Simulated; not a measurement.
SrHfO$_{3}$:
```yaml
crystal:
  lattice:
    - [4.10580, 0.00000, 0.00000]
    - [0.00000, 4.10580, 0.00000]
    - [0.00000, 0.00000, 4.10580]
  atoms:
    - { symbol: Sr, position: [0.50000, 0.50000, 0.50000] }
    - { symbol: Hf, position: [0.00000, 0.00000, 0.00000] }
    - { symbol: O, position: [0.00000, 0.50000, 0.00000] }
    - { symbol: O, position: [0.50000, 0.00000, 0.00000] }
    - { symbol: O, position: [0.00000, 0.00000, 0.50000] }
```

Tensor components refer to the Cartesian frame of this cell.

Q: Give the high-frequency dielectric tensor and the Born effective charge tensors of the independent atoms from DFPT, plane-wave PAW PBEsol.

A: 
ε∞:
```
4.47  0.00  0.00
0.00  4.47  0.00
0.00  0.00  4.47
```
Z* of atom 1 (Sr), rows: field, columns: displacement, in e:
```
2.59  0.00  0.00
0.00  2.59  0.00
0.00  0.00  2.59
```
Z* of atom 2 (Hf), rows: field, columns: displacement, in e:
```
5.76  0.00  0.00
0.00  5.76  0.00
0.00  0.00  5.76
```
Z* of atom 3 (O), rows: field, columns: displacement, in e:
```
-1.86   0.00   0.00
 0.00  -4.64   0.00
 0.00   0.00  -1.86
```

Static charges for comparison (Bader): Sr1 +1.59, Hf2 +2.56, O3 -1.38 e. Born charges measure polarisation by displacement and can exceed these by far.

Space group Pm-3m (cubic perovskite). The workflow started from a Materials Project entry (that database holds measured and hypothetical structures alike); the Crystallography Open Database files this formula in space group No. 221, but the cells were not matched. Whether it is the stable phase at ambient conditions was not checked. The PBEsol relaxation kept the symmetry of its start; whether a distortion lowers the energy is not shown. The run is not spin-polarised. Scalar-relativistic: spin–orbit coupling is off unless named, which matters more the heavier the elements.

Potentials: the later of the program's two PAW sets.
